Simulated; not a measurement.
One crystal and one scan (frozen-phonon scan) at two levels, PBE (plane waves to 420 eV, PAW, scalar-relativistic) and LDA (plane waves to 420 eV, PAW, scalar-relativistic), each from its own relaxed cell and on its own mesh. The cell shown is that of PBE.

Relaxed PbS (rock salt):

```
CELL_PARAMETERS angstrom
      0.00000     6.00918     6.00918
      3.00459     3.00459     6.00918
      3.00459     3.00459     0.00000
ATOMIC_POSITIONS crystal
  Pb 0.00000 0.00000 0.00000
  Pb 0.50000 0.00000 0.00000
  S  0.00000 0.50000 0.50000
  S  0.50000 0.50000 0.50000
```

The atoms are displaced by Q × the pattern below (from a DFPT mode at X = (0.5, 0.5, 0.0), largest move 1; Q in Å), at fixed cell. It is one choice among 2 degenerate patterns. The pattern shown is that of PBE; the LDA scan follows LDA's own mode, in which Pb1 moves by 0.079 in the same direction as S3. (q is in reciprocal vectors of the primitive cell; the cell shown is doubled to hold the pattern.)

| atom | x | y | z |
|---|---|---|---|
| Pb1 | 0.000 | -0.014 | 0.000 |
| Pb2 | 0.000 | 0.014 | 0.000 |
| S3 | 0.000 | 1.000 | 0.000 |
| S4 | 0.000 | -1.000 | 0.000 |

PbS was relaxed with its symmetry unable to fall. Spin-orbit coupling is left out, though Pb is heavy. The PBE relaxation began in P3_121 and the LDA relaxation in Pnma; both ended in rock salt. Percentages come from the unrounded values.

Results of PBE:

| Item | Value |
|---|---|
| Lattice constant a (Å) | 6.009 |
| Band gap of the relaxed cell, no spin-orbit coupling (eV) | 0.49 |
| Harmonic wavenumber from the curvature (finite differences) (cm⁻¹ (negative: imaginary)) | 84 |
| Shape of the curve | a single well with its minimum at or next to zero displacement |

Q: What does LDA give for the same quantities?

A: 
```csv
quantity,LDA,PBE − LDA
Lattice constant a (Å),5.846,+0.163 (+2.8 %)
"Band gap of the relaxed cell, no spin-orbit coupling (eV)",0.06,+0.43
Harmonic wavenumber from the curvature (finite differences) (cm⁻¹ (negative: imaginary)),110,-26 (-23 %)
```

PBE gives the higher value for: lattice constant a; band gap of the relaxed cell, no spin-orbit coupling. PBE gives the lower value for: harmonic wavenumber from the curvature. Both give the same shape of the curve: a single well with its minimum at or next to zero displacement.

(A displaced cell: forces are minus the slopes of the energy, force constants its curvatures, and phonons follow from these.)
